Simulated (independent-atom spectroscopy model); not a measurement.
## Ion backscattering of AgSb₃PbS₆

Material: AgSb₃PbS₆, density 5.453 g/cm³ (from a DFT-relaxed cell). Calculated for a thin film: kinematic factor at the mean atomic weight, Rutherford cross section in the laboratory frame with L'Ecuyer screening, area = atoms × cross section. Energy loss, isotope splitting and nuclear resonances are left out, resolution is ideal, and atoms about as light as the ion give no peak.

Conditions: 2 MeV ⁷Li ions, scattering angle 160°.

```
energy (keV)  assignment  relative intensity  kinematic factor  cross section (b/sr)
         844           S                18.3            0.4218                 0.721
        1553          Ag                28.3            0.7767                  6.70
        1599          Sb               100.0            0.7995                  7.89
        1754          Pb                85.4            0.8769                  20.2
```

Q: How do the shares of the listed intensity compare with the atomic fractions?

A: Sb: 43.1 % of the intensity, 27.3 % of the atoms; Pb: 36.8 % of the intensity, 9.1 % of the atoms; Ag: 12.2 % of the intensity, 9.1 % of the atoms; S: 7.9 % of the intensity, 54.5 % of the atoms. The Rutherford cross section grows roughly as Z².
